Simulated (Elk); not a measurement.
MnCo (Pm-3m): Fourier components of the computed spin density

```xyz
2
Lattice="2.8536 0.0000 0.0000 0.0000 2.8536 0.0000 0.0000 0.0000 2.8536" Properties=species:S:1:pos:R:3 pbc="T T T"
Mn    0.0000    0.0000    0.0000
Co    1.4268    1.4268    1.4268
```

Geometry: a structure from the Materials Project; nothing is relaxed.

Functional, mesh and filling: LDA, 12×12×12 k mesh, Fermi–Dirac smearing of 0.1 eV. Elk is version 11.2.3 with local patches, all-electron APW+lo. Site moments are integrated in spheres about the atoms. Seed fields start moments on Mn1↑, Co2↑.

Site moments (μB): Mn1 2.65, Co2 1.29. Cell moment 3.99 μB.

F_M is the Fourier component of the spin density over the cell (no orbital part, no thermal factor), F_c that of the electron density; indices refer to the reciprocal vectors of the cell shown.

```json
{"h k l": "0 0 0", "equivalent reflections": "1", "sin θ/λ (1/Å)": "0.000", "size of F_M (μB/cell)": "3.991", "size of F_c (e/cell)": "52.00"}
{"h k l": "0 0 1", "equivalent reflections": "6", "sin θ/λ (1/Å)": "0.175", "size of F_M (μB/cell)": "0.985", "size of F_c (e/cell)": "2.18"}
{"h k l": "0 1 1", "equivalent reflections": "12", "sin θ/λ (1/Å)": "0.248", "size of F_M (μB/cell)": "2.372", "size of F_c (e/cell)": "36.59"}
{"h k l": "-1 -1 -1", "equivalent reflections": "8", "sin θ/λ (1/Å)": "0.303", "size of F_M (μB/cell)": "0.432", "size of F_c (e/cell)": "1.87"}
{"h k l": "2 0 0", "equivalent reflections": "6", "sin θ/λ (1/Å)": "0.350", "size of F_M (μB/cell)": "1.513", "size of F_c (e/cell)": "30.26"}
{"h k l": "0 2 1", "equivalent reflections": "24", "sin θ/λ (1/Å)": "0.392", "size of F_M (μB/cell)": "?", "size of F_c (e/cell)": "1.64"}
{"h k l": "-1 -1 -2", "equivalent reflections": "24", "sin θ/λ (1/Å)": "0.429", "size of F_M (μB/cell)": "?", "size of F_c (e/cell)": "26.21"}
{"h k l": "2 0 -2", "equivalent reflections": "12", "sin θ/λ (1/Å)": "0.496", "size of F_M (μB/cell)": "0.607", "size of F_c (e/cell)": "23.27"}
{"h k l": "2 1 -2", "equivalent reflections": "24", "sin θ/λ (1/Å)": "0.526", "size of F_M (μB/cell)": "0.086", "size of F_c (e/cell)": "1.29"}
{"h k l": "0 -3 0", "equivalent reflections": "6", "sin θ/λ (1/Å)": "0.526", "size of F_M (μB/cell)": "0.013", "size of F_c (e/cell)": "1.23"}
{"h k l": "0 -3 1", "equivalent reflections": "24", "sin θ/λ (1/Å)": "0.554", "size of F_M (μB/cell)": "0.511", "size of F_c (e/cell)": "21.03"}
{"h k l": "-1 -3 -1", "equivalent reflections": "24", "sin θ/λ (1/Å)": "0.581", "size of F_M (μB/cell)": "0.014", "size of F_c (e/cell)": "1.10"}
{"h k l": "2 -2 -2", "equivalent reflections": "8", "sin θ/λ (1/Å)": "0.607", "size of F_M (μB/cell)": "?", "size of F_c (e/cell)": "19.43"}
{"h k l": "2 0 -3", "equivalent reflections": "24", "sin θ/λ (1/Å)": "0.632", "size of F_M (μB/cell)": "0.008", "size of F_c (e/cell)": "0.97"}
{"h k l": "-3 1 -2", "equivalent reflections": "48", "sin θ/λ (1/Å)": "0.656", "size of F_M (μB/cell)": "0.158", "size of F_c (e/cell)": "18.13"}
{"h k l": "0 4 0", "equivalent reflections": "6", "sin θ/λ (1/Å)": "0.701", "size of F_M (μB/cell)": "0.288", "size of F_c (e/cell)": "17.05"}
{"h k l": "2 -2 3", "equivalent reflections": "24", "sin θ/λ (1/Å)": "0.722", "size of F_M (μB/cell)": "0.016", "size of F_c (e/cell)": "0.77"}
{"h k l": "-4 -1 0", "equivalent reflections": "24", "sin θ/λ (1/Å)": "0.722", "size of F_M (μB/cell)": "0.066", "size of F_c (e/cell)": "0.71"}
{"h k l": "-4 -1 1", "equivalent reflections": "24", "sin θ/λ (1/Å)": "0.743", "size of F_M (μB/cell)": "0.157", "size of F_c (e/cell)": "16.26"}
{"h k l": "3 -3 0", "equivalent reflections": "12", "sin θ/λ (1/Å)": "0.743", "size of F_M (μB/cell)": "0.038", "size of F_c (e/cell)": "16.29"}
```

Task: Give the missing entry: row "-1 -1 -2", column "size of F_M (μB/cell)".

Result: 0.916.

Task: Fill in "size of F_M (μB/cell)" for the row "2 -2 -2".

Result: 0.192.

Task: Fill in "size of F_M (μB/cell)" for the row "0 2 1".

Result: 0.226.

Elk makes no search for lower states. The magnetic state is the one that this cell and start allow. It needn't be the compound's measured order, which may need a larger cell or be absent.

Cost: the Elk run behind this (2 atoms in its input) needed 1.8 min of wall time on 2 threads of Intel Xeon Platinum 8259CL (Skylake/Cascade Lake). The command was `OMP_NUM_THREADS=2 elk`. The host was shared with other jobs.
